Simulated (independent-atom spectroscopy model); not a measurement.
# ZnI₂O₆: ion backscattering

Material: ZnI₂O₆, density 5.228 g/cm³ (from a DFT-relaxed cell). Simulated ion backscattering from a thin film (Rutherford cross sections with L'Ecuyer screening, mean atomic weights, no energy loss or resonances); ideal resolution, and atoms about as light as the ion give no peak.

Conditions: 0.2 MeV ¹H ions, scattering angle 150°.

| energy (keV) | assignment | relative intensity | kinematic factor | cross section (b/sr) |
| --- | --- | --- | --- | --- |
| 158.1 | O | 7.1 | 0.7903 | 2.36 |
| 188.8 | Zn | 16.5 | 0.9441 | 32.7 |
| 194.2 | I | 100.0 | 0.9708 | 99.4 |
